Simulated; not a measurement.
ZnO:
```xyz
2
Lattice="0.0000 2.1337 2.1337 2.1337 0.0000 2.1337 2.1337 2.1337 0.0000" Properties=species:S:1:pos:R:3 pbc="T T T"
Zn     2.1337     2.1337     2.1337
O      0.0000     0.0000     0.0000
```

Tensor components refer to the Cartesian frame of this cell.

Give the high-frequency dielectric tensor and the Born effective charge tensors of the independent atoms from DFPT, DFT-r²SCAN with PAW potentials.


ε∞:
```
4.77  0.00  0.00
0.00  4.77  0.00
0.00  0.00  4.77
```
Z* of atom 1 (Zn), rows: field, columns: displacement, in e:
```
2.40  0.00  0.00
0.00  2.40  0.00
0.00  0.00  2.40
```
Z* of atom 2 (O), rows: field, columns: displacement, in e:
```
-2.40   0.00   0.00
 0.00  -2.40   0.00
 0.00   0.00  -2.40
```

Static charges for comparison (Bader): Zn1 +1.34, O2 -1.34 e. Born charges measure polarisation by displacement and can exceed these by far.

Space group Fm-3m (rock salt). This is a known high-pressure phase of the composition, computed here at zero pressure and temperature. The cell was relaxed with r²SCAN under the symmetry of its start; phonons on a q-mesh show no instability.

Potentials: the later of the program's two PAW sets.
